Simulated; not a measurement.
CsCl (CsCl type, Pm-3m) at seven volumes, LDA (plane waves, PAW), scaled uniformly. One row is withheld.

```
V (Å³/atom)  P (GPa)  gap on the k-mesh (eV)
-----------  -------  ----------------------
28.457          2.99                    4.80
29.395          1.81                    4.87
30.334          0.82                    4.94
31.272          0.00                    4.99
32.210         -0.68                    5.04
33.148         -1.24                    5.08
34.086             ?                       ?
```

Problem. Fit the shown pressures and predict the withheld one.

Solution. P = (3/2)B₀(x^(7/2) − x^(5/2))[1 + (3/4)(B′ − 4)(x − 1)] with x = (V₀/V)^(2/3). Least squares on the six rows gives V₀ = 31.275 Å³/atom, B₀ = 24.8 GPa, B′ = 5.17. At V = 34.086, x = 0.9442 and P = -1.71 GPa. The run itself gave -1.71 GPa.

Problem. Do the same for the gap.

Solution. A parabola in y = ln(V/V₀) gives E_g = 4.99 + (1.7)y + (-3)y² eV; at y = 0.0861 that is 5.11 eV. The run gave 4.97 eV, so one smooth curve does not hold; the edges may move to other bands or points.

The LDA relaxation kept the symmetry of its start. Spin–orbit coupling is left out wherever it is not named.

Potentials: the later of the program's two PAW sets.
